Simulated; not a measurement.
Problem. Each is relaxed and computed with PBE (plane waves, PAW). Which is the only metal?
A. CaO, rock salt
B. BAs, zinc blende
C. BP, rock salt
D. PbS, rock salt

Solution. C, BP, rock salt. BP: metal; BAs: gap 1.20 eV (indirect); PbS: gap 0.50 eV (direct); CaO: gap 3.66 eV (indirect). Typed or built starts, not in the databases checked: BP, rock salt. Not the usual ambient phase: BP, rock salt. All cells were relaxed under the symmetry of their starts (and spin orders); stability against distortions was not tested throughout. Spin–orbit coupling is left out wherever it is not named.

Potentials: the earlier of the program's two PAW sets.
